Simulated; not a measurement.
CdO (rock salt)

```
CdO
1.0
    0.00000     2.35307     2.35307
    2.35307     0.00000     2.35307
    2.35307     2.35307     0.00000
O Cd
1 1
Direct
  0.00000   0.00000   0.00000
  0.50000   0.50000   0.50000
```

The slice is a {100} plane (indices of the conventional cell) through the point (0.000, 0.000, 0.000) (fractional), spanned by u = [100] and v = [0 1 -1] in vectors of this cell: u (3.33 Å) and v (3.33 Å, at 90° to u). It covers one period; positions are fractions (u, v).

These are r2SCAN (plane waves to 500 eV, PAW, scalar-relativistic) values and carry that method's errors. k mesh 12×12×12. Inside the PAW spheres the values are not all-electron values, and peaks at nuclei hang on which shells count as valence. CdO was relaxed with its symmetry unable to fall.

Three fields on this plane, each scaled to ten steps between its own extremes (0 low, 9 high; the total valence density on a logarithmic scale, the potential cut 8 eV below its top; x marks points blanked near nuclei; v = 0 in the bottom row):

Map A
```
|xxxxxxxx531000135xxxxxxx|
|xxxxxxx75321112357xxxxxx|
|xxxxxxx75433333457xxxxxx|
|xxxxxxx66666666666xxxxxx|
|xxxxxx77789xxx98777xxxxx|
|xxxxx778xxxxxxxxx877xxxx|
|xx77678xxxxxxxxxxx87677x|
|555567xxxxxxxxxxxxx76555|
|233468xxxxxxxxxxxxx86433|
|112369xxxxxxxxxxxxx96321|
|00136xxxxxxxxxxxxxxx6310|
|00136xxxxxxxxxxxxxxx6310|
|00136xxxxxxxxxxxxxxx6310|
|112369xxxxxxxxxxxxx96321|
|233468xxxxxxxxxxxxx86433|
|555567xxxxxxxxxxxxx76555|
|xx77678xxxxxxxxxxx87677x|
|xxxxx778xxxxxxxxx877xxxx|
|xxxxxx77789xxx98777xxxxx|
|xxxxxxx66666666666xxxxxx|
|xxxxxxx75433333457xxxxxx|
|xxxxxxx75321112357xxxxxx|
|xxxxxxxx531000135xxxxxxx|
|xxxxxxxx521000125xxxxxxx|
```

Map B
```
|xxxxxxxx998888899xxxxxxx|
|xxxxxxx89877777898xxxxxx|
|xxxxxxx87655455678xxxxxx|
|xxxxxxx65320002356xxxxxx|
|xxxxxx64100xxx00146xxxxx|
|xxxxx630xxxxxxxxx036xxxx|
|xx98640xxxxxxxxxxx04689x|
|998751xxxxxxxxxxxxx15789|
|998630xxxxxxxxxxxxx03689|
|987520xxxxxxxxxxxxx02578|
|88750xxxxxxxxxxxxxxx0578|
|88740xxxxxxxxxxxxxxx0478|
|88750xxxxxxxxxxxxxxx0578|
|987520xxxxxxxxxxxxx02578|
|998630xxxxxxxxxxxxx03689|
|998751xxxxxxxxxxxxx15789|
|xx98640xxxxxxxxxxx04689x|
|xxxxx630xxxxxxxxx036xxxx|
|xxxxxx64100xxx00146xxxxx|
|xxxxxxx65320002356xxxxxx|
|xxxxxxx87655455678xxxxxx|
|xxxxxxx89877777898xxxxxx|
|xxxxxxxx998888899xxxxxxx|
|xxxxxxxx999888999xxxxxxx|
```

Map C
```
|xxxxxxxx620000026xxxxxxx|
|xxxxxxx94100000149xxxxxx|
|xxxxxxx62000000026xxxxxx|
|xxxxxxx20012221002xxxxxx|
|xxxxxx21123xxx32112xxxxx|
|xxxxx211xxxxxxxxx112xxxx|
|xx95201xxxxxxxxxxx10259x|
|764201xxxxxxxxxxxxx10246|
|321002xxxxxxxxxxxxx20012|
|100013xxxxxxxxxxxxx31000|
|00002xxxxxxxxxxxxxxx2000|
|00002xxxxxxxxxxxxxxx2000|
|00002xxxxxxxxxxxxxxx2000|
|100013xxxxxxxxxxxxx31000|
|321002xxxxxxxxxxxxx20012|
|764201xxxxxxxxxxxxx10246|
|xx95201xxxxxxxxxxx10259x|
|xxxxx211xxxxxxxxx112xxxx|
|xxxxxx21123xxx32112xxxxx|
|xxxxxxx20012221002xxxxxx|
|xxxxxxx62000000026xxxxxx|
|xxxxxxx94100000149xxxxxx|
|xxxxxxxx620000026xxxxxxx|
|xxxxxxxx730000037xxxxxxx|
```

Task: Assign the maps to these fields: electron localisation function (ELF); valence electron density; electrostatic potential energy of an electron, from the cell's mean.

Result: A is the valence electron density; B is the electrostatic potential energy of an electron, from the cell's mean; C is the electron localisation function (ELF).
